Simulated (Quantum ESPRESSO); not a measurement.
BaBrF (changed cell): field gradients at the nuclei

```yaml
crystal:
  lattice:
    - [4.53992, 0.00000, 0.00000]
    - [0.00000, 4.53992, 0.00000]
    - [0.00000, 0.00000, 7.49539]
  atoms:
    - { symbol: Ba, position: [0.00000, 0.50000, 0.81372] }
    - { symbol: Ba, position: [0.50000, 0.00000, 0.18628] }
    - { symbol: Br, position: [0.50000, 0.00000, 0.64961] }
    - { symbol: Br, position: [0.00000, 0.50000, 0.35039] }
    - { symbol: F, position: [0.50000, 0.50000, 0.00000] }
    - { symbol: F, position: [0.00000, 0.00000, 0.00000] }
```
The cell was made here from a computed Materials Project entry: Ba1 and its equivalents moved by 0.04 Å along (0.00, 0.00, 1.00), space group kept. The parent is BaBrF in P4/nmm; whether this form has been observed was not checked. Stability against distortions was not tested.

Computed: field gradients by PBE PAW (JTH datasets; density from pw.x of a modified build of Quantum ESPRESSO, gradients reconstructed from it by a script), 22.5 Ha, k-mesh 5×5×3 through Γ.

```
site             site symmetry  Vzz (a.u.)   η_Q   ∣C_Q∣ (MHz)
---------------  -------------  ----------  ----  ------------
Ba (atoms 1, 2)            4mm       0.392  0.00  22.6 (¹³⁷Ba)
Br (atoms 3, 4)            4mm      -0.112  0.00   8.22 (⁷⁹Br)
F (atoms 5, 6)            -4m2      -0.051  0.00             –
```

Quadrupole moments taken as inputs (sizes, barn, from the tables of PySCF and pymatgen): ¹³⁷Ba 0.245, ⁷⁹Br 0.313.

Convention: |Vzz| is the largest principal value, η_Q = (Vxx − Vyy)/Vzz, |C_Q| = |eQVzz/h|. Cores are frozen. Against all-electron runs on small test molecules, this scheme's |Vzz| missed by −5 % on Br, −6 to +4 % (−29 % in KF) on F. Ba had no test against all-electron runs. Spin–orbit coupling is left out, a limit on Ba.
